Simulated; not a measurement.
Input for the program (plane-wave DFT, PAW):

```yaml
crystal:
  lattice:
    - [4.5313965595, 0.0, 0.0]
    - [-2.2656982797, 3.924304535, 0.0]
    - [0.0, 0.0, 5.3557892615]
  atoms:
    - { symbol: Sr, position: [0.0, 0.0, 0.0] }
    - { symbol: Tl, position: [0.33333333, 0.66666667, 0.5] }
    - { symbol: Tl, position: [0.66666667, 0.33333333, 0.5] }
basis:
  ecutwfc: 420
kpoints:
  mp_grid: { grid: [12, 12, 8] }
hamiltonian:
  xc: pbesol
scf:
  occupations: { method: gaussian, width: 0.1 }
output:
  forces: true
  stress: true
  eigenvalues: true
  populations: true
  write_density: true
  write_potential: true
  elf: true
  volumetric_format: npy
```

Launched with
```bash
dft run input.yaml --threads 1 --pin off --max-ram 1331MiB --backend cpu --events-out ev --progress --plain --runs-dir out
```

Computed with DFT PBEsol, scalar-relativistic, plane waves, PAW.

Part of what the program printed, abridged (iterations and final results):

```
SCF iter   1: F=—  HF=-26083.646397 eV  |F-HF|=—  |Δ(HF+E_count)|=         —  Δρ=3.20e-3  dr2=2.44e-2  ethr=1.77e-3  ⟨swp⟩=7.0  Hψ=11967  notcnv=0
SCF iter   2: F=—  HF=-26083.643507 eV  |F-HF|=—  |Δ(HF+E_count)|=   2.89e-3  Δρ=1.95e-3  dr2=1.25e-2  ethr=6.79e-5  ⟨swp⟩=1.5  Hψ=2926  notcnv=0
SCF iter   3: F=—  HF=-26083.640190 eV  |F-HF|=—  |Δ(HF+E_count)|=   3.32e-3  Δρ=6.82e-4  dr2=1.91e-3  ethr=3.49e-5  ⟨swp⟩=2.5  Hψ=3072  notcnv=0
SCF iter   4: F=—  HF=-26083.639734 eV  |F-HF|=—  |Δ(HF+E_count)|=   4.56e-4  Δρ=2.08e-4  dr2=4.74e-5  ethr=5.32e-6  ⟨swp⟩=2.5  Hψ=3090  notcnv=0
SCF iter   5: F=—  HF=-26083.639735 eV  |F-HF|=—  |Δ(HF+E_count)|=   1.24e-6  Δρ=8.43e-5  dr2=7.98e-6  ethr=1.32e-7  ⟨swp⟩=2.0  Hψ=3501  notcnv=0
SCF iter   6: F=—  HF=-26083.639736 eV  |F-HF|=—  |Δ(HF+E_count)|=   8.43e-7  Δρ=1.70e-5  dr2=3.67e-7  ethr=2.22e-8  ⟨swp⟩=2.6  Hψ=3766  notcnv=0
SCF iter   7: F=-26083.639736 eV  HF=-26083.639736 eV  |F-HF|=3.42e-9  |Δ(HF+E_count)|=   6.94e-8  Δρ=4.21e-6  dr2=2.36e-8  ethr=2.78e-10  ⟨swp⟩=11.2  Hψ=16890  notcnv=0
SCF 1 converged in 7 iterations: F = -26083.639736 eV  dr2 = 2.36e-8
SCF converged after 7 iterations
Free energy (F): -26083.639736 eV
Harris-Foulkes:  -26083.639736 eV  (|F-HF|=3.42e-9)
Internal energy: -26083.634310 eV  (E = F + TS)
E sigma→0 (E₀):  -26083.637023 eV
Entropy (-TS):   -0.005427 eV (-1.809 meV/atom)
Fermi energy:    9.299781 eV
--- Per-component energies (eV) ---
  E_band       = -112.869773
  E_kinetic    = 919.174780
  E_local      = -2924.561401  (includes V_loc(G=0)·N_el)
  E_nonlocal   = 840.717387
  E_hartree    = 1047.712637
  E_xc         = -629.905726
  E_vxc        = -447.489942  (∫ρ·V_xc dr)
  E_paw        = -22684.005943  (= ΣΔE_a)
  E_vpaw       = -596.128900  (= ΣTr[D̂ρ^β])
  E_aug_tail   = 0.000067  (compensation charges beyond the density's cutoff)
  E_ewald      = -2652.976990
  E_core_change = 0.210878  (= ΣΔE_core)
  E_smearing   = -0.005427  (= −TS)
--- Forces (eV/Å), atoms counted from 1 ---
  atom   1  Sr     0.00000000     0.00000000     0.00000000
  atom   2  Tl     0.00000000     0.00000000     0.00000000
  atom   3  Tl     0.00000000     0.00000000     0.00000000
--- Stress (GPa, compression-positive) ---
       12.523800       0.000000       0.000000
        0.000000      12.523800       0.000000
        0.000000       0.000000      -4.280436
  P = ⅓ Tr σ = 6.9224 GPa (69.224 kbar)
--- Band table (eV; the first three rows and the last of 95) ---
  k-point 0: bands = ["-26.8390", "-8.8407", "-8.8109", "-8.8109", "-3.4589", "-2.9890", "-2.9890", "-2.8184", "-2.8184", "-2.3633", "-2.3633", "-1.8693", "-1.8693", "-1.7569", "-0.3449", "7.8879", "9.1987", "9.7182", "10.0764", "10.0764", "12.4168", "12.9821"]
  k-point 1: bands = ["-26.8390", "-8.8445", "-8.8108", "-8.8108", "-3.4569", "-2.9889", "-2.9889", "-2.8192", "-2.8192", "-2.3644", "-2.3644", "-1.8680", "-1.8680", "-1.7553", "-0.3006", "7.2526", "9.7491", "9.8808", "10.1573", "10.1573", "12.6565", "12.7317"]
  k-point 2: bands = ["-26.8389", "-8.8537", "-8.8106", "-8.8106", "-3.4522", "-2.9888", "-2.9888", "-2.8213", "-2.8213", "-2.3671", "-2.3671", "-1.8651", "-1.8651", "-1.7516", "-0.1881", "6.4044", "9.8293", "10.3899", "10.3899", "10.8025", "12.3623", "12.3623"]
  k-point 94: bands = ["-26.8341", "-8.8724", "-8.8724", "-8.8389", "-3.8763", "-3.2903", "-3.2903", "-3.0094", "-2.3888", "-2.3888", "-1.8874", "-1.8874", "-1.6864", "-1.0533", "2.6714", "2.6714", "6.7266", "8.6892", "8.6892", "11.6526", "13.1793", "13.1793"]
--- Löwdin populations: 3 sites ---
  site symbol q [e]
     0     Sr      8.2857
     1     Tl     13.7359
     2     Tl     13.7359
  spilling = 0.006737 (of n_electrons = 36.000000)
```

The calculation finished and met its thresholds.

Spin–orbit coupling is left out, which can shift energies with elements as heavy as these.

Timing: the PBEsol single point behind this (3 atoms in its input) took 45 s on one thread (processor not recorded). The program was a development build.
